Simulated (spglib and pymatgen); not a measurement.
A powder of SrAlGeH is trigonal.

Simulated powder pattern, Cu Kα, λ = 1.54184 Å (kinematic, ideal powder, no thermal factors, no anomalous dispersion; the 18 strongest lines at most, above 1 %, up to 2θ = 90°):

```json
[
 {"2θ (°)": "24.09", "I/Imax (%)": "12"},
 {"2θ (°)": "30.15", "I/Imax (%)": "100"},
 {"2θ (°)": "36.17", "I/Imax (%)": "14"},
 {"2θ (°)": "42.38", "I/Imax (%)": "34"},
 {"2θ (°)": "43.93", "I/Imax (%)": "11"},
 {"2θ (°)": "49.34", "I/Imax (%)": "1.8"},
 {"2θ (°)": "52.88", "I/Imax (%)": "20"},
 {"2θ (°)": "56.91", "I/Imax (%)": "23"},
 {"2θ (°)": "61.36", "I/Imax (%)": "12"},
 {"2θ (°)": "62.68", "I/Imax (%)": "3.7"},
 {"2θ (°)": "67.02", "I/Imax (%)": "1.4"},
 {"2θ (°)": "69.99", "I/Imax (%)": "17"},
 {"2θ (°)": "72.23", "I/Imax (%)": "1.2"},
 {"2θ (°)": "77.41", "I/Imax (%)": "6.0"},
 {"2θ (°)": "77.52", "I/Imax (%)": "5.6"},
 {"2θ (°)": "78.60", "I/Imax (%)": "3.9"},
 {"2θ (°)": "81.83", "I/Imax (%)": "3.7"},
 {"2θ (°)": "88.66", "I/Imax (%)": "6.6"}
]
```

What lattice and cell parameters give these lines?

Centring P, a = 4.266 Å, b = 4.266 Å, c = 4.967 Å, α = 90.00°, β = 90.00°, γ = 120.00°. Lines: 24.09° (1 0 -1 0), 30.15° (1 0 -1 1)+(0 1 -1 1), 36.17° (0002), 42.38° (1 1 -2 0), 43.93° (0 1 -1 2)+(1 0 -1 2), 49.34° (2 0 -2 0), 52.88° (0 2 -2 1)+(2 0 -2 1), 56.91° (1 1 -2 2), 61.36° (1 0 -1 3)+(0 1 -1 3), 62.68° (2 0 -2 2)+(0 2 -2 2), 67.02° (2 1 -3 0), 69.99° (2 1 -3 1)+(1 2 -3 1), 72.23° (1 1 -2 3), 77.41° (0 2 -2 3)+(2 0 -2 3), 77.52° (3 0 -3 0), 78.60° (1 2 -3 2)+(2 1 -3 2), 81.83° (0 1 -1 4)+(1 0 -1 4), 88.66° (3 0 -3 2)+(0 3 -3 2). The structure behind the pattern has space group P3m1 (No. 156); the lines alone need not fix it.

Structure: Materials Project mp-980057, relaxed with DFT. By spglib and pymatgen, symprec 0.01 Å.
